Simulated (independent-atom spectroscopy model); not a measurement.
TaSb₂: neutron scattering length density

Material: TaSb₂, density 10.307 g/cm³ (from a DFT-relaxed cell). Computed from tabulated neutron scattering lengths and cross sections; absorption goes as the wavelength, and magnetic scattering is left out.

Input settings:

```yaml
task: "neutron"
elements: ["Ta", "Sb"]
counts: [1, 2]
density: 10.307   # g/cm^3
wavelength: 4.0   # A
hydrogen: "none present"
```

Wavelength 4 Å.

| Quantity | Value |
| --- | --- |
| Scattering length density | 2.64 × 10⁻⁶ Å⁻² |
| Critical q | 0.0115 Å⁻¹ |
| Absorption coefficient | 0.990 cm⁻¹ |
| Incoherent coefficient | 0.000146 cm⁻¹ |
| N × coherent cross section (no crystal structure) | 0.202 cm⁻¹ |
| 1/e length, absorption and incoherent | 10.1 mm |
| X-ray scattering length density at Cu Kα (rₑNΣf₁, Henke) | 69.8 × 10⁻⁶ Å⁻² |
